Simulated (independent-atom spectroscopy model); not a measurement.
## X-ray fluorescence of ErNi₂B₂

Material: ErNi₂B₂, density 8.648 g/cm³ (from a DFT-relaxed cell). Calculated with the Sherman equation for a thick sample under monochromatic light: primary fluorescence only, ideal detector. Only a fixed set of main lines is modelled (Kα, Kβ; from Sc Lℓ, Lη, Lα, Lβ1-4,6,15, Lγ1-3; from Gd Mα and Mβ, which are rough), and Siegbahn partners within 80 eV are merged at their weighted mean. Lines under 1 keV or 0.3 % are left out.

Conditions: 17.479 keV photons, incidence 45°, take-off 45° from the surface.

```
energy (keV)  assignment  relative intensity  depth (μm)
       1.405    Er Mα1,2                0.35        0.30
       6.151       Er Lℓ                 1.4         3.4
       6.944    Er Lα1,2                41.0         4.3
       7.058       Er Lη                0.71         4.4
       7.472    Ni Kα1,2               100.0         4.9
       7.745      Er Lβ4                 5.9         5.2
       7.811      Er Lβ1                31.3         5.2
       7.909      Er Lβ6                0.52         5.3
       7.939      Er Lβ3                 8.4         5.4
       8.189   Er Lβ2,15                 9.2         5.6
       8.265    Ni Kβ1,3                15.9         5.7
       9.088      Er Lγ1                 2.9         2.7
       9.412    Er Lγ2,3                 1.7         2.5
```

The depth is the 1/e sampling depth of each line in this geometry.

No peak is listed for B: its lines are not excited, lie outside the range or fall under the cut.
